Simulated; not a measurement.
A run. Input:

Input:
```yaml
crystal:
  lattice:
    - [-1.3456531555, 1.8775278438, 4.122727683]
    - [1.3456531555, -1.8775278438, 4.122727683]
    - [1.3456531555, 1.8775278438, -4.122727683]
  atoms:
    - { symbol: V, position: [0.0, 0.0, 0.0] }
    - { symbol: Pt, position: [0.6606546154, 0.6606546154, 0.0] }
    - { symbol: Pt, position: [0.3393453846, 0.3393453846, 0.0] }
kpoints:
  mp_grid: { grid: [18, 18, 18] }
basis: { xc_grid: 2 }
hamiltonian:
  xc: lda
  pseudopotentials: { kind: paw }
scf:
  occupations: { method: gaussian, width: 0.1 }
relax:
  f_tol: 0.002
  max_steps: 60
  cell: { stress_tol: 0.015 }
output: { eigenvalues: true }
```

Output (shortened):

```
basis.fft_grid_basis auto: the FFT boxes are laid along the combinations [[1, 0, 1], [0, 1, 1], [0, 0, 1]] of the cell's own vectors, 3.755, 2.691 and 4.726 Å …
Pseudopotential: V, paw, valence charge 13
Pseudopotential: Pt, paw, valence charge 18
Functional definition: SPW92
Crystal: 3 atoms, lattice volume = 41.664 Å³
Basis set: ecut = 420 eV, 819 PW (Γ), FFT grids on a1+a3, a2+a3, a3, exchange–correlation on 54×36×64 points (8 copies of the dense FFT grid, shifted against one another)
Bands: 30, of which v1, the nominal top of the filled ones, is band 25 counted from 1 (24 counted from 0)
Symmetry: 8 space group operations
Space group: Immm (ITA 71), of the structure as read, at distance tolerance 3.5e-5 Å
k-points: 865 of 5832
SCF 1 converged in 6 iterations: F = -27352.175168 eV  dr2 = 2.55e-8
relax step   1: F+E_penalty+E_count = -27352.17516762 eV  Δ(F+E_penalty+E_count) = +0.000e0 eV  max|allowed force component| = 7.143e-3 eV/Å  Δτ_max = 0.0000 Å  P = -0.033 GPa  Ω = 41.664 Å³  (6 SCF iters, dr2 threshold 1.00e-7 eV, accepted)
Crystal: 3 atoms, lattice volume = 41.654 Å³
SCF 2 converged in 6 iterations: F = -27352.175225 eV  dr2 = 1.20e-10
relax step   2: F+E_penalty+E_count = -27352.17522536 eV  Δ(F+E_penalty+E_count) = -5.774e-5 eV  max|allowed force component| = 8.509e-4 eV/Å  Δτ_max = 0.0003 Å  P = +0.041 GPa  Ω = 41.654 Å³  energy of the carried Pulay correction = +4.231e-6 eV  (6 SCF …
Crystal: 3 atoms, lattice volume = 41.660 Å³
SCF 3 converged in 6 iterations: F = -27352.175247 eV  dr2 = 1.85e-11
relax step   3: F+E_penalty+E_count = -27352.17524690 eV  Δ(F+E_penalty+E_count) = -2.154e-5 eV  max|allowed force component| = 2.482e-3 eV/Å  Δτ_max = 0.0001 Å  P = -0.006 GPa  Ω = 41.660 Å³  energy of the carried Pulay correction = +1.763e-6 eV  (6 SCF …
Crystal: 3 atoms, lattice volume = 41.658 Å³
SCF 4 converged in 8 iterations: F = -27352.175247 eV  dr2 = 5.85e-15
relax step   4: F+E_penalty+E_count = -27352.17524743 eV  Δ(F+E_penalty+E_count) = -5.295e-7 eV  max|allowed force component| = 4.114e-3 eV/Å  Δτ_max = 0.0003 Å  P = +0.006 GPa  Ω = 41.658 Å³  energy of the carried Pulay correction = +2.636e-6 eV  (8 SCF …
Crystal: 3 atoms, lattice volume = 41.659 Å³
SCF 5 converged in 9 iterations: F = -27352.175248 eV  dr2 = 7.33e-17
relax step   5: F+E_penalty+E_count = -27352.17524760 eV  Δ(F+E_penalty+E_count) = -7.032e-7 eV  max|allowed force component| = 2.571e-4 eV/Å  Δτ_max = 0.0001 Å  P =  0.000 GPa  Ω = 41.659 Å³  energy of the carried Pulay correction = +2.153e-6 eV  (9 SCF iters, accepted)
Crystal: 3 atoms, lattice volume = 41.659 Å³
SCF 6 converged in 8 iterations: F = -27352.175245 eV  dr2 = 1.33e-17
relax step   6: F+E_penalty+E_count = -27352.17524503 eV  Δ(F+E_penalty+E_count) = +2.571e-6 eV  max|allowed force component| = 2.580e-4 eV/Å  Δτ_max = 0.0000 Å  P =  0.000 GPa  Ω = 41.659 Å³  stress off target by 3.25e-3 GPa  SCF on the basis re-selected at …
SCF converged after 8 iterations
Stability not checked: this state was not tested for a lower state beside it, because too few of the mixer's solves of this state at the end of the SCF gave a …
Free energy (F): -27352.175245 eV
Harris-Foulkes:  -27352.175245 eV  (|F-HF|=7.28e-12)
Internal energy: -27352.165402 eV  (E = F + TS)
E sigma→0 (E₀):  -27352.170324 eV
Entropy (-TS):   -0.009843 eV (-3.281 meV/atom)
Fermi energy:    22.490656 eV
--- Per-component energies (eV) ---
  E_band       = -382.206779
  E_kinetic    = 1617.601359
  E_local      = -3743.262742  (includes V_loc(G=0)·N_el)
  E_nonlocal   = 369.279746
  E_hartree    = 1468.389794
  E_xc         = -653.702540
  E_vxc        = -775.012573  (∫ρ·V_xc dr)
  E_paw        = -19415.962855  (= ΣΔE_a)
  E_vpaw       = -787.592712  (= ΣTr[D̂ρ^β])
  E_aug_tail   = 0.000556  (compensation charges beyond the density's cutoff)
  E_ewald      = -6995.782610
  E_core_change = 1.273889  (= ΣΔE_core)
  E_smearing   = -0.009843  (= −TS)
  E_closure    =  0.000000  (closes the sum)
  Σ components = -27352.175245   (vs F -27352.175245, Δ=0.00e0)
--- Forces (eV/Å), atoms counted from 1 ---
  atom   1  V      0.00000000     0.00000000     0.00000000
  atom   2  Pt     0.00000000     0.00000000     0.00025795
  atom   3  Pt     0.00000000     0.00000000    -0.00025795
  max |Σ_I F_I| component: 0.0 eV/Å
--- Stress (GPa, compression-positive) ---
        0.001984       0.000000       0.000000
        0.000000      -0.000104       0.000000
        0.000000       0.000000      -0.003249
  P = ⅓ Tr σ = -0.0005 GPa (-0.005 kbar)
--- Band table (eV; the first three rows and the last of 865) ---
  k-point 0: bands = ["-76.4700", "-76.4330", "-41.4471", "-30.7214", "-30.7048", "-30.4885", "-30.4667", "-30.3932", "-30.3878", "-15.6616", "-15.6243", "-15.2944", "12.4739", "15.9201", "17.1130", "17.1445", "18.0470", "18.2233", "18.7065", "19.1450", …
  k-point 1: bands = ["-76.4691", "-76.4329", "-41.4454", "-30.7209", "-30.7017", "-30.4892", "-30.4782", "-30.3994", "-30.3904", "-15.6598", "-15.6235", "-15.3085", "12.6067", "16.0213", "17.1390", "17.1984", "17.9763", "18.2230", "18.5622", "19.1825", …
  k-point 2: bands = ["-76.4664", "-76.4325", "-41.4404", "-30.7195", "-30.6929", "-30.5083", "-30.4926", "-30.4316", "-30.3853", "-15.6548", "-15.6211", "-15.3488", "12.9924", "16.3125", "17.2119", "17.3207", "17.7448", "18.1935", "18.3663", "19.1635", …
  k-point 864: bands = ["-76.4594", "-76.4437", "-41.4480", "-30.7273", "-30.5953", "-30.5182", "-30.4843", "-30.4655", "-30.3700", "-15.6682", "-15.6227", "-15.2938", "14.3408", "15.1151", "15.6854", "16.4408", "17.1797", "18.3609", "19.5250", "19.6238", …
--- Relaxed structure (5 steps of the walk, 4 accepted, 1 SCFs on fresh bases) ---
  F+E_penalty+E_count = -27352.17524503 eV   max|allowed force component| = 2.580e-4 eV/Å   (the final SCF, on the basis selected at the relaxed cell)
  cell:  # Å, volume = 41.6591 Å³
    - [-1.3442374897805014, 1.8794939252832543, 4.122236798604828]
    - [1.3442374897805014, -1.8794939252832543, 4.122236798604828]
    - [1.3442374897805014, 1.8794939252832543, -4.122236798604828]
  atoms:
    - { symbol: V, position: [0.0, 0.0, 0.0] }
    - { symbol: Pt, position: [0.66071877387529, 0.66071877387529, 0.0] }
    - { symbol: Pt, position: [0.3392812261247102, 0.3392812261247102, 0.0] }
```

Cost: around 7 core-minutes (rough) on shared cores.

The first step of the workflow began from a Materials Project structure, measured or hypothetical; the Crystallography Open Database files this formula in space group No. 71, but the cells were not matched. Whether it is the stable phase at ambient conditions was not checked. The cell was relaxed with LDA under the symmetry of its start; its stability against distortions is not shown here. No spin polarisation was allowed. Spin–orbit coupling is left out wherever it is not named.

Potentials: the later of the program's two PAW sets.

The program is a plane-wave DFT code.
